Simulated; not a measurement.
## CmPt (CsCl-type structure)

Level of theory: DFT, PBE with spin–orbit coupling, two-component spinors; plane waves to 420 eV with PAW datasets, 10×10×10 k-mesh, Gaussian smearing of 0.05 eV. The datasets are the program's generated set soft_2.

```xyz
2
Lattice="3.5539 0.0000 0.0000 0.0000 3.5539 0.0000 0.0000 0.0000 3.5539" Properties=species:S:1:pos:R:3 pbc="T T T"
Cm    0.0000    0.0000    0.0000
Pt    1.7769    1.7769    1.7769
```

This is a trial structure made by placing the elements on a prototype's sites, so it needn't be the stable form.

Starting moments: Cm 7.0 μB on each such atom, all parallel. Spin axis [100] (Cartesian).

The run ends ferromagnetic, with site spin moments Cm 5.83; Pt 0.07 μB.

The pressure at this geometry is -1.4 GPa.

Problem. Which orbitals carry the states at the Fermi level, and how many states are there?

Solution. Within 0.1 eV of it: Cm 6d 41 %, Cm 5f 24 %, Pt 5d 19 % (shares among the projected shells; no valence p shell of Cm is among them; no valence p shell of Pt is among them). The density of states at the Fermi level is about 1.7 states/eV per cell, averaged over 0.3 eV.

Density of states (tetrahedra, averaged over 0.3 eV; states/eV per cell of 2 atoms; energy in eV from the Fermi level; projections on Löwdin-orthogonalised atomic orbitals, summed over sites):

| E | total | Pt 5d | Cm 5f j=7/2 | Cm 5f j=5/2 | Cm 6d | Pt 6s |
| --- | --- | --- | --- | --- | --- | --- |
| -5.80 | 0.3 | 0.0 | 0.0 | 0.0 | 0.0 | 0.1 |
| -5.50 | 0.4 | 0.0 | 0.0 | 0.0 | 0.0 | 0.1 |
| -5.20 | 0.9 | 0.3 | 0.0 | 0.0 | 0.2 | 0.2 |
| -4.90 | 2.0 | 0.9 | 0.0 | 0.0 | 0.5 | 0.3 |
| -4.60 | 3.9 | 2.6 | 0.1 | 0.1 | 0.7 | 0.2 |
| -4.30 | 4.3 | 3.1 | 0.1 | 0.1 | 0.6 | 0.2 |
| -4.00 | 3.2 | 2.2 | 0.1 | 0.1 | 0.4 | 0.2 |
| -3.70 | 5.1 | 3.1 | 0.3 | 0.7 | 0.6 | 0.3 |
| -3.40 | 7.3 | 3.9 | 0.5 | 2.1 | 0.6 | 0.1 |
| -3.10 | 7.1 | 2.7 | 0.8 | 2.9 | 0.5 | 0.1 |
| -2.80 | 7.5 | 2.4 | 1.5 | 3.0 | 0.4 | 0.1 |
| -2.50 | 5.7 | 1.5 | 1.7 | 1.9 | 0.3 | 0.1 |
| -2.20 | 5.4 | 1.9 | 2.1 | 1.0 | 0.3 | 0.1 |
| -1.90 | 5.2 | 2.0 | 2.1 | 0.5 | 0.3 | 0.1 |
| -1.60 | 3.5 | 1.4 | 1.2 | 0.3 | 0.3 | 0.2 |
| -1.30 | 1.0 | 0.6 | 0.1 | 0.0 | 0.2 | 0.1 |
| -1.00 | 0.3 | 0.1 | 0.0 | 0.0 | 0.1 | 0.0 |
| -0.70 | 0.8 | 0.2 | 0.1 | 0.0 | 0.3 | 0.1 |
| -0.40 | 1.1 | 0.2 | 0.1 | 0.1 | 0.5 | 0.1 |
| -0.10 | 1.5 | 0.3 | 0.2 | 0.1 | 0.6 | 0.0 |
| 0.20 | 2.1 | 0.3 | 0.4 | 0.4 | 0.7 | 0.0 |
| 0.50 | 3.3 | 0.2 | 0.9 | 1.2 | 0.7 | 0.0 |
| 0.80 | 5.5 | 0.2 | 2.2 | 2.0 | 0.9 | 0.0 |
| 1.10 | 6.9 | 0.4 | 3.4 | 1.8 | 1.1 | 0.0 |
| 1.40 | 5.6 | 0.3 | 3.3 | 0.8 | 1.0 | 0.0 |
| 1.70 | 5.5 | 0.3 | 3.5 | 0.4 | 1.1 | 0.1 |
| 2.00 | 3.1 | 0.2 | 1.0 | 0.1 | 1.4 | 0.1 |
| 2.30 | 2.1 | 0.2 | 0.3 | 0.0 | 1.3 | 0.0 |

Of the 7.17 f electrons on Cm, 3.91 have j = 5/2 and 3.26 have j = 7/2, a share of 55 % in j = 5/2. Without spin–orbit coupling the share would be 6/14 = 43 %, in the jj limit 84 %, so the shell stands 29 % of the way to jj coupling; exchange, which aligns spins across both levels, holds it back.

Without a U the 5f levels of Cm lie too near the Fermi level, so their share of the states there, and what hangs on it, is overstated. Site moments are of spin, integrated over Gaussian weights of 0.5 Å, which gives about a tenth less on f atoms than spheres do. The moments were started parallel, and the real magnetic order may be another.

The open shells may stand above their lowest state.

On the Cm 5f shell the spin moment is 6.42 μB and the orbital moment 0.23 μB, parallel to it, 6.65 μB net (projected on atomic orbitals, along the moments' axis).

Cost: of two timed runs behind this (inputs of 2 atoms), the shorter needed 33 s of wall time and the longer 74 s, on 2 threads (processor not recorded). For example: PBE single point with spin-orbit coupling, 74 s. The program was a development build.
